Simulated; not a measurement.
**Profile along the Al–N line in high-pressure AlN (rock salt)**

High-pressure AlN (rock salt), relaxed at zero pressure, conventional cell a = b = c = 4.0452 Å, α = β = γ = 90.00°. The calculation uses the primitive cell of 2 atoms, to which meshes and values per cell refer.

Fields along a shortest Al–N line of a {100} plane (2.02 Å), from Al to N, interpolated on the slice's grid (step about 0.1 Å). Calculation: PBEsol (plane waves to 420 eV, PAW, scalar-relativistic). k mesh 14×14×14. Near the nuclei the fields are pseudised (PAW); where an atom keeps semicore shells as valence, they peak there. AlN was placed on the given prototype; the rock-salt form is the known high-pressure phase of AlN; the measured ambient cells at hand have space group No. 186 or 216. AlN was relaxed with its symmetry unable to fall. The relaxation of AlN began in Pnma and ended in this group.

```tsv
distance from Al (Å)	valence electron density (e/Å³)	electron localisation function
0.00	0.05	x
0.20	0.06	x
0.40	0.08	0.01
0.61	0.16	0.15
0.81	0.32	0.64
1.01	0.52	0.80
1.21	0.90	0.84
1.41	1.68	0.83
1.62	2.97	0.64
1.82	3.62	x
2.02	3.53	x
```

x: too close to a nucleus for the ELF to mean much.

Density on the Al–N line (2.02 Å) at its midpoint: 0.52 e/Å³. ELF at that point: 0.80. ELF maximum in the middle third of the Al–N line: 0.84, 1.3 Å from Al.
